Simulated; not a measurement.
AgI (zinc blende, F-43m), a = 6.5756 Å, b = 6.5756 Å, c = 6.5756 Å, α = 90.00°, β = 90.00°, γ = 90.00°; the cell used has 2 atoms.

Relaxed with r²SCAN.

**Question.** Decompose the optical modes at the zone centre into irreducible representations, and say which are infrared and Raman allowed.

**Answer.** Point group -43m: Γ_opt = T2. Infrared: T2. Raman: T2.

**Question.** Assign frequencies (DFPT, r²SCAN in a plane-wave PAW code; without the LO–TO term).

**Answer.** T2 96 cm⁻¹.

The r²SCAN relaxation kept the symmetry of its start. The run is not spin-polarised. Spin–orbit coupling is left out wherever it is not named.

Potentials: the earlier of the program's two PAW sets.
